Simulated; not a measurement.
Each is relaxed and computed with plane-wave PAW r²SCAN. Which is the only metal?
(A) EuZn2Si2, I4/mmm (Eu on 2a, Zn on 4d, Si on 4e)
(B) SiGe, Pmma (Si on 2e, Si on 2f, Ge on 2e, Ge on 2f)
(C) ZnCu2SiTe4, I-42m (Zn on 2a, Si on 2b, Cu on 4d, Te on 8i)
(D) SiO2, P6_322 (Si on 4f, O on 6g, O on 2c)

A, EuZn2Si2, I4/mmm (Eu on 2a, Zn on 4d, Si on 4e). EuZn2Si2: metal; ZnCu2SiTe4: gap 0.50 eV (indirect); SiO2: gap 6.17 eV (indirect); SiGe: gap 0.55 eV (indirect). The 4f shell is in the valence, and the state reached may lie above the lowest one. Spin orders computed, not proven ground states: EuZn2Si2, I4/mmm (Eu on 2a, Zn on 4d, Si on 4e) ferromagnetic. Typed or built starts, not in the databases checked: SiGe, Pmma (Si on 2e, Si on 2f, Ge on 2e, Ge on 2f). Not the usual ambient phase: SiO2, P6_322 (Si on 4f, O on 6g, O on 2c). Standing as an ambient phase not checked: EuZn2Si2, I4/mmm (Eu on 2a, Zn on 4d, Si on 4e); ZnCu2SiTe4, I-42m (Zn on 2a, Si on 2b, Cu on 4d, Te on 8i). All cells were relaxed under the symmetry of their starts (and spin orders); stability against distortions was not tested throughout. Rows with no word on spin ran without spin polarisation. No Hubbard U is applied. Scalar-relativistic: spin–orbit coupling is off unless named, which matters more the heavier the elements.

Potentials: the later of the program's two PAW sets.
